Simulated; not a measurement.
MgS (rock salt), relaxed and computed with several functionals (plane waves, PAW).

```json
[
 {"functional": "PBEsol", "a (Å)": "5.181", "gap (eV)": "2.73", "ΔH_f (eV/atom)": "-1.49", "B₀ by P(V) fit (GPa)": "78.1", "electron conductivity mass (mₑ)": "0.34"},
 {"functional": "r²SCAN", "a (Å)": "5.205", "gap (eV)": "3.47", "ΔH_f (eV/atom)": "-1.67", "B₀ by P(V) fit (GPa)": "79.8", "electron conductivity mass (mₑ)": "0.35"},
 {"functional": "PBE", "a (Å)": "5.230", "gap (eV)": "2.76", "ΔH_f (eV/atom)": "-1.44", "B₀ by P(V) fit (GPa)": "73.9", "electron conductivity mass (mₑ)": "0.34"}
]
```

All cells were relaxed under the symmetry of their starts (and spin orders); stability against distortions was not tested throughout.

Potentials: the earlier of the program's two PAW sets. The files were generated under PBE; for other functionals the program regenerates the frozen cores, and for LDA and PBEsol the local potential too.

The program is a plane-wave DFT code.

Formation energies count from the lowest solids of the elements computed at the same level, not from gases.
